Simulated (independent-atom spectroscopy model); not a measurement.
Calculated: specular X-ray reflectivity by Parratt recursion with Névot-Croce roughness and Henke factors; no beam divergence or background; θ is the grazing angle of incidence, not 2θ. Photon energy 10000 eV (λ = 1.2398 Å).

**Question.** A film of Al₂O₃ lies on SiO₂ (density 2.2 g/cm³, roughness 0.65 nm). What thickness, density and surface roughness give this curve?

(θ (°), log₁₀ R): (0.070, 0.00), (0.090, 0.00), (0.110, 0.00), (0.130, 0.00), (0.150, -0.01), (0.170, -0.01), (0.190, -0.01), (0.210, -0.02), (0.230, -0.16), (0.250, -1.34), (0.270, -0.78), (0.290, -1.24), (0.310, -1.93), (0.330, -1.43), (0.350, -1.49), (0.370, -2.01), (0.390, -2.39), (0.410, -1.97), (0.430, -1.94), (0.450, -2.26), (0.470, -2.83), (0.490, -2.55), (0.510, -2.33), (0.530, -2.43), (0.550, -2.84), (0.570, -3.17), (0.590, -2.81), (0.610, -2.68), (0.630, -2.83), (0.650, -3.26), (0.670, -3.41), (0.690, -3.09), (0.710, -2.99), (0.730, -3.16), (0.750, -3.57), (0.770, -3.65), (0.790, -3.36), (0.810, -3.27), (0.830, -3.44), (0.850, -3.81), (0.870, -3.88), (0.890, -3.61), (0.910, -3.53), (0.930, -3.68), (0.950, -4.02), (0.970, -4.10), (0.990, -3.85), (1.010, -3.77), (1.030, -3.90), (1.050, -4.20), (1.070, -4.30), (1.090, -4.08), (1.110, -3.99), (1.130, -4.10), (1.150, -4.37), (1.170, -4.49), (1.190, -4.31), (1.210, -4.21), (1.230, -4.29), (1.250, -4.52)

**Answer.** The curve was made with thickness 34.2 nm, density 3.75 g/cm³ and roughness 0.36 nm. In a fit the fringe spacing fixes the thickness, the fringe contrast, and the critical angle where the film's is the higher one, the density, and the decay at high angle the roughness. Three successive clear minima on this grid, from 0.97° to 1.17°, give λ/(2Δsin θ) ≈ 36 nm without a refraction correction.
